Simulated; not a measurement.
An input:

Input:
```yaml
crystal:
  lattice:
    - [6.1179926628, 0.0, 0.0]
    - [0.0, 3.6318437176, 0.0]
    - [0.0, 0.0, 6.3843427192]
  atoms:
    - { symbol: Ga, position: [0.6784273613, 0.25, 0.0741768064] }
    - { symbol: Ga, position: [0.3215726387, 0.75, 0.9258231936] }
    - { symbol: Ga, position: [0.8215726387, 0.75, 0.5741768064] }
    - { symbol: Ga, position: [0.1784273613, 0.25, 0.4258231936] }
    - { symbol: Au, position: [0.5044147694, 0.25, 0.6883895273] }
    - { symbol: Au, position: [0.4955852306, 0.75, 0.3116104727] }
    - { symbol: Au, position: [0.9955852306, 0.75, 0.1883895273] }
    - { symbol: Au, position: [0.0044147694, 0.25, 0.8116104727] }
kpoints:
  mp_grid: { grid: [7, 11, 7] }
hamiltonian:
  xc: r2scan
  pseudopotentials: { paw: { folder: ./paw }, kind: paw }
scf:
  occupations: { method: gaussian, width: 0.1 }
relax:
  f_tol: 0.01
  max_steps: 60
  cell: { stress_tol: 0.015 }
output: { eigenvalues: true }
```

Q: How many symmetry operations and irreducible k-points will the run report?

A: 8 operations, 96 of 539 k-points.

Q: With a cutoff of 500 eV, how many plane waves at Γ?

A: 3593.

It took roughly 14 core-minutes on shared server cores.

Space group Pnma. The workflow started from a Materials Project entry (that database holds measured and hypothetical structures alike); the Crystallography Open Database files this formula in space group No. 62, but the cells were not matched. Whether it is the stable phase at ambient conditions was not checked. The cell was relaxed with r²SCAN under the symmetry of its start; its stability against distortions is not shown here. Spin–orbit coupling is left out wherever it is not named.

Potentials: the earlier of the program's two PAW sets. The files were generated under PBE; for other functionals the program regenerates the frozen cores, and for LDA and PBEsol the local potential too.

The program is a plane-wave DFT code.
